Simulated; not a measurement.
An input:

Input:
```yaml
crystal:
  lattice:
    - [5.90095827, 0.0, 0.0]
    - [-2.950479135, 5.1103797685, 0.0]
    - [0.0, 0.0, 15.8613721474]
  atoms:
    - { symbol: Al, position: [0.0, 0.3205502916, 0.6226923516] }
    - { symbol: Al, position: [0.6794497084, 0.0, 0.1226923516] }
    - { symbol: Al, position: [0.6794497084, 0.6794497084, 0.6226923516] }
    - { symbol: Al, position: [0.0, 0.6794497084, 0.1226923516] }
    - { symbol: Al, position: [0.3205502916, 0.0, 0.6226923516] }
    - { symbol: Al, position: [0.3205502916, 0.3205502916, 0.1226923516] }
    - { symbol: Al, position: [0.3467995521, 0.3467995521, 0.3777053606] }
    - { symbol: Al, position: [0.0, 0.3467995521, 0.8777053606] }
    - { symbol: Al, position: [0.6532004479, 0.0, 0.3777053606] }
    - { symbol: Al, position: [0.6532004479, 0.6532004479, 0.8777053606] }
    - { symbol: Al, position: [0.0, 0.6532004479, 0.3777053606] }
    - { symbol: Al, position: [0.3467995521, 0.0, 0.8777053606] }
    - { symbol: Al, position: [0.6666666667, 0.3333333333, 0.2390147733] }
    - { symbol: Al, position: [0.3333333333, 0.6666666667, 0.7390147733] }
    - { symbol: Al, position: [0.3333333333, 0.6666666667, 0.2390147733] }
    - { symbol: Al, position: [0.6666666667, 0.3333333333, 0.7390147733] }
    - { symbol: Al, position: [0.0, 0.0, 0.7662265758] }
    - { symbol: Al, position: [0.0, 0.0, 0.2662265758] }
    - { symbol: B, position: [0.0, 0.0, 0.9904686108] }
    - { symbol: B, position: [0.0, 0.0, 0.4904686108] }
    - { symbol: B, position: [0.3333333333, 0.6666666667, 0.0061489481] }
    - { symbol: B, position: [0.6666666667, 0.3333333333, 0.5061489481] }
    - { symbol: B, position: [0.6666666667, 0.3333333333, 0.0061489481] }
    - { symbol: B, position: [0.3333333333, 0.6666666667, 0.5061489481] }
    - { symbol: C, position: [0.0, 0.0, 0.9002837948] }
    - { symbol: C, position: [0.0, 0.0, 0.4002837948] }
    - { symbol: C, position: [0.3333333333, 0.6666666667, 0.097020866] }
    - { symbol: C, position: [0.6666666667, 0.3333333333, 0.597020866] }
    - { symbol: C, position: [0.6666666667, 0.3333333333, 0.097020866] }
    - { symbol: C, position: [0.3333333333, 0.6666666667, 0.597020866] }
    - { symbol: C, position: [0.6669216067, 0.6669216067, 0.7501354372] }
    - { symbol: C, position: [0.0, 0.6669216067, 0.2501354372] }
    - { symbol: C, position: [0.3330783933, 0.0, 0.7501354372] }
    - { symbol: C, position: [0.3330783933, 0.3330783933, 0.2501354372] }
    - { symbol: C, position: [0.0, 0.3330783933, 0.7501354372] }
    - { symbol: C, position: [0.6669216067, 0.0, 0.2501354372] }
    - { symbol: C, position: [0.0, 0.0, 0.081436568] }
    - { symbol: C, position: [0.0, 0.0, 0.581436568] }
    - { symbol: C, position: [0.3333333333, 0.6666666667, 0.9153879138] }
    - { symbol: C, position: [0.6666666667, 0.3333333333, 0.4153879138] }
    - { symbol: C, position: [0.6666666667, 0.3333333333, 0.9153879138] }
    - { symbol: C, position: [0.3333333333, 0.6666666667, 0.4153879138] }
kpoints:
  mp_grid: { grid: [6, 6, 2] }
basis: { xc_grid: 2 }
hamiltonian:
  xc: pbesol
  pseudopotentials: { paw: { folder: ./paw }, kind: paw }
scf:
  occupations: { method: gaussian, width: 0.01 }
relax:
  f_tol: 0.002
  max_steps: 60
  cell: { stress_tol: 0.03 }
output: { eigenvalues: true }
```

Question: How many symmetry operations and irreducible k-points will the run report?

Answer: 12 operations, 14 of 72 k-points.

Question: With a cutoff of 420 eV, how many plane waves at Γ?

Answer: 9305.

It took roughly 3 core-minutes on shared server cores.

Space group P6_3cm. The workflow started from a Materials Project entry (that database holds measured and hypothetical structures alike); the Crystallography Open Database copy checked does not list it. Whether it is the stable phase at ambient conditions was not checked. The PBEsol relaxation kept the symmetry of its start; its stability against distortions is not shown here.

Potentials: the earlier of the program's two PAW sets. The files were generated under PBE; for other functionals the program regenerates the frozen cores, and for LDA and PBEsol the local potential too.

The program is a plane-wave DFT code.
